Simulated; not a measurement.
With plane-wave PAW PBE, NbO₂ in the rutile structure (P4_2/mnm) relaxes to a = 4.968 Å, c = 2.912 Å. Nb has 6 nearest neighbours from 2.03 Å (octahedral). Its formation energy from the elements is -2.49 eV/atom, with no fitted shifts.

Electronic character: metallic (no gap).

The bulk modulus is 231 GPa.

Its axis ratio c/a = 0.59 departs by over 6 % from that of the usual cell of this phase: another minimum, or an error of the functional. The cell was relaxed with PBE under the symmetry of its start; whether a distortion lowers the energy is not shown. The run is not spin-polarised. The references are the lowest solids computed at this level, not always the standard phases (solids in place of the gases). Scalar-relativistic: spin–orbit coupling is off unless named, which matters more the heavier the elements.

Potentials: the later of the program's two PAW sets.
